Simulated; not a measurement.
All numbers below come from an electronic-structure code, DFT PBE, scalar-relativistic, plane waves, PAW. All cells share a 420 eV cutoff and Γ-centred k meshes spaced at most about 0.3 Å⁻¹ (about 0.25 or finer for metals, 2π included). No spin polarisation.

All energies are static (0 K, no zero-point motion).

Two forms of TaHBr2 were relaxed alike.

1.

```yaml
crystal:
  lattice:
    - [3.30122, 0.00000, 0.00000]
    - [-1.65061, 2.85894, 0.00000]
    - [0.00000, 0.00000, 8.70293]
  atoms:
    - { symbol: Ta, position: [0.00000, 0.00000, 0.92056] }
    - { symbol: H, position: [0.33333, 0.66667, 0.56615] }
    - { symbol: Br, position: [0.33333, 0.66667, 0.12985] }
    - { symbol: Br, position: [0.00000, 0.00000, 0.63143] }
```

2.

```yaml
crystal:
  lattice:
    - [5.22043, 0.00000, 0.00000]
    - [0.00000, 5.22043, 0.00000]
    - [0.00000, 0.00000, 8.35462]
  atoms:
    - { symbol: Ta, position: [0.00000, 0.50000, 0.93543] }
    - { symbol: Ta, position: [0.50000, 0.00000, 0.06457] }
    - { symbol: H, position: [0.50000, 0.00000, 0.84720] }
    - { symbol: H, position: [0.00000, 0.50000, 0.15279] }
    - { symbol: Br, position: [0.00000, 0.50000, 0.63885] }
    - { symbol: Br, position: [0.50000, 0.00000, 0.36115] }
    - { symbol: Br, position: [0.50000, 0.50000, 0.00000] }
    - { symbol: Br, position: [0.00000, 0.00000, 0.00000] }
```

Problem. Which form is favoured at zero pressure, and by what margin per atom?

Solution. Cell 2 is lower, by 25 meV/atom. Cell 1 has space group P3m1 (No. 156), 20.5 Å³/atom and a gap of 0.07 eV on its mesh; cell 2 has space group P4/nmm (No. 129), 28.5 Å³/atom and no gap. Counting Br or H atoms around Ta (for each partner element, those within 1.25 times its shortest distance or 1.15 times the sum of covalent radii, where it is the nearest in units of that sum or under 1.3), cell 1 has Ta 4 and cell 2 has Ta 6. Even the lower one lies +0.19 eV/atom against the reference forms of the elements (uncorrected), so neither is stable at this level. In cell 1, around Ta lie 4 Br at 2.52–2.64 Å; H is surrounded by 3 Br at 1.99 Å; Br on its first site has 3 Ta at 2.64 Å; 1 more site not described. In cell 2, Ta has 1 H at 1.82 Å, 1 Br at 2.48 Å and 4 Br at 2.67 Å; H has 1 Ta at 1.82 Å and 4 Br at 2.91 Å; around Br on a site of symmetry 4mm lies 1 Ta at 2.48 Å; 1 more site not described. Both come from invented guesses. The lowest form computed isn't among them: it has space group Cm (No. 8), 18.1 Å³/atom and lies 84 meV/atom below the best shown.

For metals, differences of a few meV/atom aren't resolved. Weakly bound directions are ill-defined at this level, which has no dispersion term (P3m1, P4/nmm), and this can change margins and order among such cells. Spin–orbit coupling, which can matter for Ta, is left out. With hydrogen, zero-point motion can shift such differences by 10 meV/atom or more. Cells relaxed within their symmetry can be saddle points. Some types were kept out of the candidates beforehand, so the set may lack a known form.
